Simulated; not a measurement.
ZrN (rock salt)

```yaml
crystal:
  lattice:
    - [0.00000, 2.29761, 2.29761]
    - [2.29761, 0.00000, 2.29761]
    - [2.29761, 2.29761, 0.00000]
  atoms:
    - { symbol: N, position: [0.00000, 0.00000, 0.00000] }
    - { symbol: Zr, position: [0.50000, 0.50000, 0.50000] }
```

Method: PBE (plane waves to 420 eV, PAW, scalar-relativistic). Harmonic phonons by density-functional perturbation theory on a 18×18×18 k mesh, in cm⁻¹ and rounded to 5; i marks imaginary ones, q is in fractions of the reciprocal vectors of the cell shown, and the three acoustic modes at Γ are left out. The PAW data are the program's earlier set. ZrN is run without spin polarisation. ZrN was relaxed with its symmetry unable to fall.

Does any mode at Γ, L = (0.5, 0.0, 0.0), X = (0.5, 0.5, 0.0) come out imaginary?

No imaginary mode at these points (lowest 155 cm⁻¹ at L = (0.5, 0.0, 0.0)); other wave vectors were not tested.

List the wavenumbers at Γ, L = (0.5, 0.0, 0.0), X = (0.5, 0.5, 0.0), with degeneracies.


```json
[
 {"q": "Γ", "wavenumbers (cm⁻¹)": "475 (×3)"},
 {"q": "L = (0.5, 0.0, 0.0)", "wavenumbers (cm⁻¹)": "155 (×2), 205, 465, 480 (×2)"},
 {"q": "X = (0.5, 0.5, 0.0)", "wavenumbers (cm⁻¹)": "195 (×2), 230, 445, 470 (×2)"}
]
```
